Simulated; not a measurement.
CdI2 (CdI2 type)

```
CELL_PARAMETERS angstrom
      4.24651     0.00000     0.00000
     -2.12326     3.67759     0.00000
      0.00000     0.00000     6.89622
ATOMIC_POSITIONS crystal
  Cd 0.00000 0.00000 0.00000
  I  0.33333 0.66667 0.24938
  I  0.66667 0.33333 0.75062
```

The slice is a (-1 1 0 2) plane (indices of the conventional cell) through the point (0.000, 0.000, 0.000) (fractional), spanned by u = [110] and v = [1 -1 1] in vectors of this cell: u (4.25 Å) and v (10.08 Å, at 90° to u). It covers one period; positions are fractions (u, v).

These are r2SCAN+rVV10 (plane waves to 500 eV, PAW, scalar-relativistic) values and carry that method's errors. k mesh 9×9×5. Inside the PAW spheres the values are not all-electron values, and peaks at nuclei hang on which shells count as valence. CdI2 was relaxed with its symmetry unable to fall. Spin-orbit coupling is left out, though I is heavy.

Task: Predict the map of the valence electron density on the slice.

Result: 
```
|87422247|
|54321234|
|44311134|
|55321235|
|76431346|
|87532357|
|66421246|
|54321234|
|32200022|
|21100011|
|32200022|
|54321234|
|66421246|
|87532357|
|76431346|
|55321235|
|44311134|
|54321234|
|87422247|
|98532358|
```
Scale: ten equal steps from -2.24 (start of '0') to 1.42 (end of '9'), in the order '0123456789'. Values: log₁₀ of the valence density in e/Å³. The map has 8 points along u (one character each, u = 0 at the left) and 20 along v (v = 0 in the bottom row). The scale is logarithmic, as a density can span decades between atoms and voids.
